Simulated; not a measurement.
Input:

Input:
```yaml
crystal:
  lattice:
    - [3.930069378, 0.0, 0.0]
    - [-1.965034689, 3.40353992, 0.0]
    - [0.0, 0.0, 9.8750961032]
  atoms:
    - { symbol: Ni, position: [0.0, 0.0, 0.3735379261] }
    - { symbol: Ni, position: [0.0, 0.0, 0.6264620739] }
    - { symbol: Ni, position: [0.0, 0.0, 0.8784655418] }
    - { symbol: Ni, position: [0.0, 0.0, 0.1215344582] }
    - { symbol: Ni, position: [0.6666666667, 0.3333333333, 0.5] }
    - { symbol: Ni, position: [0.3333333333, 0.6666666667, 0.2454910035] }
    - { symbol: Ni, position: [0.3333333333, 0.6666666667, 0.7545089965] }
    - { symbol: Ge, position: [0.6666666667, 0.3333333333, 0.2415151036] }
    - { symbol: Ge, position: [0.6666666667, 0.3333333333, 0.7584848964] }
    - { symbol: Ge, position: [0.3333333333, 0.6666666667, 0.0] }
    - { symbol: Ge, position: [0.3333333333, 0.6666666667, 0.5] }
kpoints:
  mp_grid: { grid: [12, 12, 4] }
  band_path:
    path:
      - [[0.0, 0.0, 0.0], [0.5, 0.0, 0.0], [0.3333333333, 0.3333333333, 0.0], [0.0, 0.0, 0.0], [0.0, 0.0, 0.5], [0.5, 0.0, 0.5], [0.3333333333, 0.3333333333, 0.5], [0.0, 0.0, 0.5]]  # Γ-M-K-Γ-A-L-H-A
      - [[0.5, 0.0, 0.5], [0.5, 0.0, 0.0]]  # L-M
      - [[0.3333333333, 0.3333333333, 0.5], [0.3333333333, 0.3333333333, 0.0]]  # H-K
    npoints: 12
basis: { xc_grid: 2 }
hamiltonian:
  xc: pbesol
  pseudopotentials: { kind: paw }
scf:
  n_extra_bands: 22
  convergence: { dr2_threshold: 0.0000000001 }
  occupations: { method: gaussian, width: 0.05 }
checkpoint: { write: metal.run }
output:
  forces: true
  stress: true
  eigenvalues: true
  cutoff_correction: 700 eV
  dos:
    e_range: [-15.0, 12.0]
    de: 0.05
    nscf_kmesh: { grid: [18, 18, 7] }
    projected: { site_lists: { cell: [Ge, Ni] } }
```

Output (shortened):

```
Pseudopotential: Ni, paw, valence charge 18
Pseudopotential: Ge, paw, valence charge 14
Functional definition: PBEsol
Crystal: 11 atoms, lattice volume = 132.091 Å³
Basis set: ecut = 420 eV, 2613 PW (Γ), exchange–correlation on 54×54×144 points (8 copies of the dense FFT grid, shifted against one another)
Bands: 113, of which v1, the nominal top of the filled ones, is band 91 counted from 1 (90 counted from 0)
Symmetry: 12 space group operations
Space group: P-6m2 (ITA 187), of the structure as read, at distance tolerance 5.1e-5 Å
k-points: 57 of 576 (time reversal used)
SCF iter   1: F=—  HF=-57652.401596 eV  |F-HF|=—  |Δ(HF+E_count)|=         —  Δρ=2.01e-2  dr2=3.07e-1  ethr=1.77e-3  ⟨swp⟩=5.2  Hψ=20912  notcnv=0  defer=529
preconditioner: auto → LDOS
SCF iter   2: F=—  HF=-57652.548941 eV  |F-HF|=—  |Δ(HF+E_count)|=   1.47e-1  Δρ=3.73e-2  dr2=1.03e0  ethr=1.69e-4  ⟨swp⟩=3.0  Hψ=13345  notcnv=0  defer=854
SCF iter   3: F=—  HF=-57652.354023 eV  |F-HF|=—  |Δ(HF+E_count)|=   1.95e-1  Δρ=5.34e-3  dr2=2.39e-2  ethr=1.69e-4  ⟨swp⟩=3.0  Hψ=11530  notcnv=0  defer=854
SCF iter   4: F=—  HF=-57652.350694 eV  |F-HF|=—  |Δ(HF+E_count)|=   3.33e-3  Δρ=1.19e-3  dr2=1.11e-3  ethr=1.31e-5  ⟨swp⟩=2.0  Hψ=8198  notcnv=0  defer=852
SCF iter   5: F=—  HF=-57652.350488 eV  |F-HF|=—  |Δ(HF+E_count)|=   2.06e-4  Δρ=6.23e-4  dr2=3.69e-4  ethr=6.11e-7  ⟨swp⟩=2.0  Hψ=9440  notcnv=0  defer=852
SCF iter   6: F=—  HF=-57652.350456 eV  |F-HF|=—  |Δ(HF+E_count)|=   3.18e-5  Δρ=1.60e-4  dr2=3.10e-5  ethr=2.03e-7  ⟨swp⟩=2.0  Hψ=6966  notcnv=0  defer=852
SCF iter   7: F=—  HF=-57652.350390 eV  |F-HF|=—  |Δ(HF+E_count)|=   6.63e-5  Δρ=8.10e-5  dr2=8.25e-6  ethr=1.71e-8  ⟨swp⟩=1.2  Hψ=5939  notcnv=0  defer=852
SCF iter   8: F=—  HF=-57652.350419 eV  |F-HF|=—  |Δ(HF+E_count)|=   2.99e-5  Δρ=3.33e-5  dr2=9.41e-7  ethr=4.53e-9  ⟨swp⟩=1.5  Hψ=6323  notcnv=0  defer=852
SCF iter  12: F=-57652.350419 eV  HF=-57652.350419 eV  |F-HF|=2.91e-11  |Δ(HF+E_count)|=  1.02e-10  Δρ=2.10e-7  dr2=3.01e-11  ethr=1.00e-12  ⟨swp⟩=8.7  Hψ=34027  notcnv=0
SCF 1 converged in 12 iterations: F = -57652.350419 eV  dr2 = 3.01e-11
NSCF: frozen V_eff on 111 k-points
NSCF: frozen V_eff on 148 k-points
SCF converged after 12 iterations
Free energy (F): -57652.350419 eV
Harris-Foulkes:  -57652.350419 eV  (|F-HF|=2.91e-11)
Internal energy: -57652.342688 eV  (E = F + TS)
E sigma→0 (E₀):  -57652.346554 eV
Entropy (-TS):   -0.007731 eV (-0.703 meV/atom)
Estimated correction to a cutoff of 700 eV: -0.023250 eV
Fermi energy:    17.203514 eV
--- Per-component energies (eV) ---
  E_band       = -2258.297738
  E_kinetic    = 2453.428289
  E_local      = -34674.042328  (includes V_loc(G=0)·N_el)
  E_nonlocal   = 6165.476890
  E_hartree    = 14900.674047
  E_xc         = -899.002048
  E_vxc        = -1034.886349  (∫ρ·V_xc dr)
  E_paw        = -19109.902634  (= ΣΔE_a)
  E_vpaw       = -4969.625618  (= ΣTr[D̂ρ^β])
  E_aug_tail   = 0.003721  (compensation charges beyond the density's cutoff)
  E_ewald      = -26494.031391
  E_core_change = 5.052767  (= ΣΔE_core)
  E_smearing   = -0.007731  (= −TS)
  E_closure    =  0.000000  (closes the sum)
  Σ components = -57652.350419   (vs F -57652.350419, Δ=0.00e0)
  [band-id]    e_kinetic+e_local+e_nonlocal+2·e_hartree+e_vxc+e_vpaw+e_augmentation_tail = -2258.297301   (vs E_band -2258.297738, Δ=4.37e-4)
--- Forces (eV/Å), atoms counted from 1 ---
  atom   1  Ni     0.00000000     0.00000000     0.00004822
  atom   2  Ni     0.00000000     0.00000000    -0.00004822
  atom   3  Ni     0.00000000     0.00000000     0.00003284
  atom   4  Ni     0.00000000     0.00000000    -0.00003284
  atom   5  Ni     0.00000000     0.00000000     0.00000000
  atom   6  Ni     0.00000000     0.00000000    -0.00012093
  atom   7  Ni     0.00000000     0.00000000     0.00012093
  atom   8  Ge     0.00000000     0.00000000     0.00002509
  atom   9  Ge     0.00000000     0.00000000    -0.00002509
  atom  10  Ge     0.00000000     0.00000000     0.00000000
  atom  11  Ge     0.00000000     0.00000000     0.00000000
  max |Σ_I F_I| component: 1.99e-16 eV/Å
--- Stress (GPa, compression-positive) ---
       -0.004858       0.000000       0.000000
        0.000000      -0.004858       0.000000
        0.000000       0.000000      -0.004012
  P = ⅓ Tr σ = -0.0046 GPa (-0.046 kbar)
--- Band table (eV; the first three rows and the last of 57) ---
  k-point 0: bands = ["-86.0210", "-86.0210", "-85.9243", "-85.7287", "-85.7234", "-85.6122", "-85.6030", "-46.6286", "-46.6286", "-46.6285", "-46.6285", "-46.5485", "-46.5485", "-46.5235", "-46.5232", "-46.4018", "-46.3755", "-46.3148", "-46.2617", …
  k-point 1: bands = ["-86.0210", "-86.0210", "-85.9243", "-85.7287", "-85.7234", "-85.6122", "-85.6030", "-46.6286", "-46.6286", "-46.6285", "-46.6285", "-46.5485", "-46.5485", "-46.5235", "-46.5233", "-46.4018", "-46.3743", "-46.3174", "-46.2617", …
  k-point 2: bands = ["-86.0210", "-86.0210", "-85.9243", "-85.7287", "-85.7234", "-85.6122", "-85.6030", "-46.6285", "-46.6285", "-46.6285", "-46.6285", "-46.5485", "-46.5485", "-46.5234", "-46.5234", "-46.4019", "-46.3731", "-46.3199", "-46.2617", …
  k-point 56: bands = ["-86.0208", "-86.0208", "-85.9240", "-85.7290", "-85.7234", "-85.6123", "-85.6030", "-46.6302", "-46.6302", "-46.6293", "-46.6293", "-46.5512", "-46.5502", "-46.5251", "-46.5245", "-46.4046", "-46.3676", "-46.3202", "-46.2640", …
```

Cost: very roughly 4 core-minutes on shared cores.

The first step of the workflow began from a Materials Project structure, measured or hypothetical; the Crystallography Open Database copy checked does not list it. Its standing as an ambient phase is unchecked. Symmetry was held in the PBEsol relaxation; of distortions, only those at the zone centre were tested. No spin polarisation was allowed. Spin–orbit coupling is left out wherever it is not named.

Potentials: the later of the program's two PAW sets.

The program is a plane-wave DFT code.
